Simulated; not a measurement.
RuC:
```xyz
2
Lattice="2.6333 0.0000 0.0000 0.0000 2.6333 0.0000 0.0000 0.0000 2.6333" Properties=species:S:1:pos:R:3 pbc="T T T"
Ru     0.0000     0.0000     0.0000
C      1.3166     1.3166     1.3166
```

Relaxed with PBEsol. Special points in fractions of this cell's reciprocal vectors: Γ (0.000, 0.000, 0.000); X (0.000, 0.500, 0.000); M (0.500, 0.500, 0.000); R (0.500, 0.500, 0.500).

Task: List the band energies nearest the Fermi level at these points for the unnamed program at the PBEsol with spin–orbit coupling level (PAW).

Result: In eV from the Fermi level; about four levels below and three above (degenerate sets whole), none deeper than 8.9 eV; points with the same levels are listed once.

```csv
k,below,above
Γ,-0.12 -0.12 -0.12 -0.12,0.01 0.01 0.13 0.13
X,-4.35 -4.35 -4.25 -4.25,0.28 0.28 1.84 1.84
M,-2.07 -2.07 -1.95 -1.95,1.46 1.46 1.63 1.63
R,-8.72 -8.72 -7.85 -7.85,1.96 1.96 1.96 1.96
```

Space group Pm-3m (CsCl type). The cell is a constructed one: a structure type filled with these elements; neither database checked (COD, Materials Project) lists it. Its standing as an ambient phase is unchecked. Symmetry was held in the PBEsol relaxation. At this level the phase is dynamically unstable (imaginary phonons). The run is not spin-polarised.

Potentials: the earlier of the program's two PAW sets. The files were generated under PBE; for other functionals the program regenerates the frozen cores, and for LDA and PBEsol the local potential too.
